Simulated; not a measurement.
SiO2 in space group P6_322 (No. 182; Si on 4f, O on 6g, O on 2c) under volume change, PBEsol (plane waves, PAW), shape and atoms relaxed at each volume.

| V (Å³/atom) | E − E(relaxed) (meV/atom) | P (GPa) | gap on the k-mesh (eV) |
|---|---|---|---|
| 14.460 | 14.4 | 3.58 | 5.62 |
| 14.937 | 5.9 | 2.15 | 5.59 |
| 15.413 | 1.4 | 0.97 | 5.56 |
| 15.890 | 0.0 | 0.00 | 5.54 |
| 16.367 | 1.3 | -0.95 | 5.51 |
| 16.843 | 5.1 | -1.67 | 5.48 |
| 17.320 | 11.2 | -2.49 | 5.42 |

Task: What does a third-order Birch–Murnaghan fit give for V₀, B₀ and B′?

Result: V₀ = 15.87 Å³/atom, B₀ = 32.4 GPa, B′ = 3.4.

Task: How does the gap respond to pressure, on average over all the volumes in the table?

Result: dE_g/d ln V ≈ -1.1 eV, so dE_g/dP = −(dE_g/d ln V)/B₀ ≈ 32 meV/GPa (for the gap sampled on this mesh; the slope varies over the range and is steepest at the largest volumes).

The first step of the workflow began from a Materials Project structure, measured or hypothetical; the Crystallography Open Database copy checked does not list it. It is not the phase usual at ambient conditions (quartz, space group No. 152 or 154). The PBEsol relaxation kept the symmetry of its start; its stability against distortions is not shown here.

Potentials: the earlier of the program's two PAW sets. The files were generated under PBE; for other functionals the program regenerates the frozen cores, and for LDA and PBEsol the local potential too.
